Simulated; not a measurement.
# RuS₂ — ⁹⁹Ru nuclear quadrupole resonance

Cell: a COD entry, ions relaxed with PBE at fixed cell.

```
Ru S
1.0
     5.57000    0.00000    0.00000
     0.00000    5.57000    0.00000
     0.00000    0.00000    5.57000
Ru S
4 8
Direct
  0.00000 0.00000 0.00000
  0.50000 0.00000 0.50000
  0.50000 0.50000 0.00000
  0.00000 0.50000 0.50000
  0.61323 0.61323 0.61323
  0.88677 0.38677 0.11323
  0.11323 0.88677 0.38677
  0.38677 0.11323 0.88677
  0.38677 0.38677 0.38677
  0.11323 0.61323 0.88677
  0.88677 0.11323 0.61323
  0.61323 0.88677 0.11323
```

Atom numbers follow the list; atoms alike are taken as one site, whose name carries the number of the first.

The numbers come from a DFT calculation (PBE, plane waves and PAW, scalar-relativistic, collinear spin, 420 eV cutoff, Γ-centred 6×6×6 k-points, Fermi–Dirac smearing 0.05 eV). Start moments as typed (μB): 2 on each Ru, none on the rest.

⁹⁹Ru: I = 5/2, Q = 79.00 mb (year-2017 value). Static lattice, zero field.

Question: The simulated lines lie at 1.37, 2.75 MHz. What are |C_Q|, η and |V_zz| at Ru?

Answer: For I = 5/2 and η = 0 the lines are 3|C_Q|/20 and twice that; η pulls their ratio below 2. Here |C_Q| = 9.17 MHz, η = 0.00 and |V_zz| = 4.80 × 10²¹ V/m². The calculation gives V_zz negative; the lines don't show the sign. The site has 6 S at 2.33 Å.

An axis of threefold or higher order runs through Ru, so V_zz lies along it and η is zero.

At this cell the PBE pressure is 8 GPa, so with PBE the cell would grow if it were relaxed. Without spin–orbit coupling (the program notes it for Ru) the gradients can shift by some per cent, and by up to a factor of two, as the program warns. With these PAW files V_zz is typically within 2 to 3 % of all-electron values, but misses above 10 % occur on Ru. The start moments die out, and the run ends without spin.

Run time: the run behind this (12 atoms in its input) took 4 min (wall time) on one thread of Arm Neoverse V2, with a peak memory of 0.78 GiB. Launch command: `dft run input.yaml --threads 1 --pin off --max-ram 3072MiB --backend cpu --events-out ev --progress --plain --runs-dir out`. The host was shared with other jobs. The program was a development build.
